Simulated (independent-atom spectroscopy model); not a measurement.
Model calculation of the refractive index n = 1 − δ + i β from Henke atomic scattering factors, independent atoms; the tables cover 30 eV to 30 keV.

The intended calculation: Li₂MoP₂O₈, density 3.155 g/cm³, photon energy 8047.8 eV.

Question: This was typed. What does the program do?

```yaml
formula: Li8Mo2PO2
density: 3.155   # g/cm3
photon_energy: 8047.8   # eV
```

Answer: It runs and returns δ = 9.081e-06, β = 3.907e-07. The atom counts were typed in reverse order, Li₈Mo₂PO₂ for Li₂MoP₂O₈. The sound input gives δ = 9.647e-06 and β = 2.623e-07.
